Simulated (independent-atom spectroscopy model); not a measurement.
## X-ray reflectivity of InSb / Si

Model calculation of the specular X-ray reflectivity by Parratt recursion with Névot-Croce roughness and Henke factors; no beam divergence or background; θ is the grazing angle of incidence, not 2θ. Photon energy 6930.3 eV; layers from the top.

| layer | density (g/cm³) | thickness (nm) | roughness of its top (nm) |
| --- | --- | --- | --- |
| InSb | 5.2 | 4.5 | 0.21 |
| Si | 2.33 | substrate | 0.28 |

| θ (°) | log₁₀ R |
| --- | --- |
| 0.1 | -0.04 |
| 0.15 | -0.06 |
| 0.2 | -0.09 |
| 0.25 | -0.17 |
| 0.3 | -0.64 |
| 0.35 | -0.87 |
| 0.4 | -1.05 |
| 0.45 | -1.21 |
| 0.5 | -1.37 |
| 0.55 | -1.51 |
| 0.6 | -1.66 |
| 0.65 | -1.80 |
| 0.7 | -1.95 |
| 0.75 | -2.10 |
| 0.8 | -2.27 |
| 0.85 | -2.44 |
| 0.9 | -2.62 |
| 0.95 | -2.81 |
| 1 | -3.02 |
| 1.05 | -3.24 |
| 1.1 | -3.47 |
| 1.15 | -3.68 |
| 1.2 | -3.83 |
| 1.25 | -3.89 |
| 1.3 | -3.86 |
| 1.35 | -3.79 |
| 1.4 | -3.73 |
| 1.45 | -3.68 |
| 1.5 | -3.65 |
| 1.55 | -3.64 |
| 1.6 | -3.64 |
| 1.65 | -3.66 |
| 1.7 | -3.69 |
| 1.75 | -3.74 |
| 1.8 | -3.80 |
| 1.85 | -3.87 |
| 1.9 | -3.96 |
| 1.95 | -4.06 |
| 2 | -4.17 |
| 2.05 | -4.30 |

The reflectivity stays below one half from 0.3° on. Away from its ends the grid shows 1 minimum deeper than 0.02 in log₁₀ R, and log₁₀ R is -4.3 at 2.05°.
